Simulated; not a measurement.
Monolayer BrGe (capped honeycomb (chair)-type, P-3m1 in the vacuum cell, 4 atoms) under equal strain ε along x and y, atoms relaxed, the unnamed program at the PBE level (PAW). Strained cells keep their four atoms and symmetry: the chair's own buckling relaxes, but rippling over longer lengths is not allowed; words on stability below refer to the unstrained layer.

| ε (%) | tension xx (N/m) |
|---|---|
| -4 | -2.15 |
| -2 | -0.96 |
| 0 | 0.00 |
| 2 | 0.75 |
| 4 | ? |

### Question
Fit the shown tensions and predict the withheld one.

### Answer
A parabola gives σ = 0.00 + 42.8ε + (-275)ε² N/m, whose slope estimates C11 + C12. At ε = 0.04 that is 1.27 N/m. The run itself gave 1.32 N/m.

The layer was typed in or built on a layer type; whether it exists free-standing was not checked. The cell was relaxed with PBE under the symmetry of its start; whether a distortion lowers the energy is not shown.

Potentials: the later of the program's two PAW sets.
